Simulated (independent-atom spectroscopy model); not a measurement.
Simulated: angle-resolved photoelectron peak ratio of a uniform film on a substrate, with effective attenuation lengths from TPP-2M inelastic mean free paths (nominal band gaps) corrected for elastic scattering by the single-scattering albedo, Dirac-Hartree-Slater cross sections, magic-angle geometry in the dipole approximation. Angles are from the surface normal. Film WS₂ (7.11 g/cm³) on InP (4.81 g/cm³), photon energy 9251.7 eV, peaks W 3p3/2 (film) and In 2p3/2 (substrate).

Attenuation lengths: 8.15 nm for the film peak in the film, 6.63 nm for the substrate peak in the film and 8.48 nm in the substrate.

Question: The model is R = R∞·[1 − exp(−d/(L_f cos θ))]/exp(−d/(L_s cos θ)), with L_f and L_s the lengths of the film and substrate peaks in the film, and R∞ = 0.6678 the ratio of the two bulk signals. How thick is the film?

| emission angle (°) | film/substrate ratio |
| --- | --- |
| 0 | 1.46 |
| 10 | 1.50 |
| 20 | 1.64 |
| 30 | 1.91 |
| 40 | 2.46 |
| 45 | 2.92 |
| 50 | 3.62 |
| 55 | 4.78 |

Answer: d = 8.2 nm. At normal emission 1 − exp(−d/L_f) = 0.634 and exp(−d/L_s) = 0.290, which gives R ≈ 1.46.
